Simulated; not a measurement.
According to the unnamed program at the PBEsol level (PAW), AlP in the hexagonal phase (P6_422; Al on 3c, P on 3d) relaxes to a = 3.821 Å, c = 8.633 Å. Its formation energy from the elements is -0.40 eV/atom, with no fitted shifts.

The Kohn–Sham gap is 0.84 eV (indirect). The valence maximum lies at Γ and the conduction minimum at M (3 equivalent valleys). HSE06 on the same cell gives 1.57 eV. The electron mass is 0.14, 0.40, 1.5 mₑ (principal values). The hole mass is 0.15, 8.0, 8.0 mₑ (principal values).

The bulk modulus is 95.7 GPa. The elastic constants imply a Debye temperature near 552 K. Perturbation theory gives ε∞ = 12.6 (xx = yy), 14.0 (zz). Letting the ions move raises it to ε0 = 21.8 (xx = yy), 18.0 (zz). Born charges are Al +2.70, P -2.70 e. Without the LO–TO term the highest mode at Γ lies at 468 cm⁻¹.

The start of the workflow was typed in or built on a structure type; neither database checked (COD, Materials Project) lists it. It is not the phase usual at ambient conditions (space group No. 216). Symmetry was held in the PBEsol relaxation; of distortions, only those at the zone centre were tested. Point labels and valley counts follow the cell and symmetry of the run, lower than the named group. The references are the lowest solids computed at this level, not always the standard phases.

Potentials: the earlier of the program's two PAW sets. The files were generated under PBE; for other functionals the program regenerates the frozen cores, and for LDA and PBEsol the local potential too.
